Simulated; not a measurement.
PbI2 (CdI2 type), relaxed with LDA (plane waves, PAW): a = b = 4.4695 Å, c = 6.7845 Å, α = β = 90.00°, γ = 120.00°.

* **gap (eV)**: 1.90
* **ΔH_f (eV/atom)**: -0.58
* **electron conductivity mass (mₑ)**: 0.27

The same phase is relaxed and computed with PBE in the same code. What are the cell and these values now?

a = 4.675 Å, b = 4.675 Å, c = 7.846 Å, α = 90.00°, β = 90.00°, γ = 120.00°.

gap (eV): 2.43
ΔH_f (eV/atom): -0.67
electron conductivity mass (mₑ): 0.37

Relaxed far from the usual cell of the phase: PbI2, CdI2 type with PBE. Weakly bound layers, chains or molecules computed without a dispersion correction, so cells and soft constants are ill determined: PbI2, CdI2 type with LDA; PbI2, CdI2 type with PBE. All cells were relaxed under the symmetry of their starts (and spin orders); stability against distortions was not tested throughout. Scalar-relativistic: spin–orbit coupling is off unless named, which matters more the heavier the elements.

Potentials: the later of the program's two PAW sets.

The program is a plane-wave DFT code.

Formation energies count from the lowest solids of the elements computed at the same level, not from gases.
